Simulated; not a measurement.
SrTiO₃:
```
CELL_PARAMETERS angstrom
      3.89444     0.00000     0.00000
      0.00000     3.89444     0.00000
      0.00000     0.00000     3.89444
ATOMIC_POSITIONS crystal
  Sr 0.00000 0.00000 0.00000
  Ti 0.50000 0.50000 0.50000
  O  0.00000 0.50000 0.50000
  O  0.50000 0.50000 0.00000
  O  0.50000 0.00000 0.50000
```

Relaxed with HSE06. Special points in fractions of this cell's reciprocal vectors: Γ (0.000, 0.000, 0.000); X (0.000, 0.500, 0.000); M (0.500, 0.500, 0.000); R (0.500, 0.500, 0.500).

**Question.** List the band energies nearest the valence-band maximum at these points for plane-wave PAW HSE06.

**Answer.** In eV from the valence-band maximum; about four levels below and three above (degenerate sets whole), none deeper than 8.9 eV; points with the same levels are listed once.

| k | below | above |
|---|---|---|
| Γ | -1.28 -1.28 -1.28 -0.37 -0.37 -0.37 | 3.36 3.36 3.36 |
| X | -2.52 -2.52 -2.10 -0.79 -0.79 | 3.55 5.50 5.50 |
| M | -1.94 -1.70 -1.70 -0.09 | 5.52 5.52 6.09 |
| R | -4.05 -4.05 -4.05 0.00 0.00 0.00 | 6.34 6.34 6.34 |

Space group Pm-3m (cubic perovskite). Symmetry was held in the HSE06 relaxation. No spin polarisation was allowed. The hybrid was solved on a coarse mesh, the path and, where they were found, the r²SCAN edge points; its band edges are the extreme levels among these. Spin–orbit coupling is left out wherever it is not named.

Potentials: the later of the program's two PAW sets.
